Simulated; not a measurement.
LiGdSe$_{2}$ in space group R-3m (No. 166; Li on 3b, Gd on 3a, Se on 6c), DFT-PBE with PAW potentials, all energies at zero smearing, with the estimated change up to a 700 eV cutoff added, with one set of potentials and settings (totals compare only within such a set). Cell of 4 atoms (1 Li, 1 Gd, 2 Se): -20481.876 eV.

```json
[
 {"element": "Li", "reference phase": "Fm-3m, 1 atoms in the cell", "E (eV/atom)": "-204.6902"},
 {"element": "Gd", "reference phase": "P6_3/mmc, 2 atoms in the cell, antiferromagnetic in this calculation (real Gd is a ferromagnet)", "E (eV/atom)": "-9332.2281"},
 {"element": "Se", "reference phase": "P3_121, 3 atoms in the cell", "E (eV/atom)": "-5469.0798"}
]
```

Formation energy per atom, worked out: (-20481.876 − 1×(-204.6902) − 1×(-9332.2281) − 2×(-5469.0798))/4 = -1.699 eV/atom (-164 kJ per mol of atoms), at 0 K, without zero-point energy or fitted corrections.

The first step of the workflow began from a Materials Project structure, measured or hypothetical; the Crystallography Open Database copy checked does not list it. With Li and Gd taken as one species the cell has the higher symmetry Fm-3m, so it may be an ordered model of a mixed-site phase. Whether it is the stable phase at ambient conditions was not checked. The PBE relaxation kept the symmetry of its start; whether a distortion lowers the energy is not shown. Spin order of the final state: ferromagnetic, chosen from 4 collinear starts compared on coarse meshes (ties went to the first, and starts can fall back to one state), not a proven ground state: all three doubled-cell orders came out marginally lower on those meshes (two at -5120.4693 and one at -5120.4683, against -5120.4681 eV/atom). The 4f shell is in the valence, and the state reached may lie above the lowest one. No Hubbard U is applied. The references are the lowest solids computed at this level, not always the standard phases. Spin–orbit coupling is left out wherever it is not named.

Potentials: the later of the program's two PAW sets.
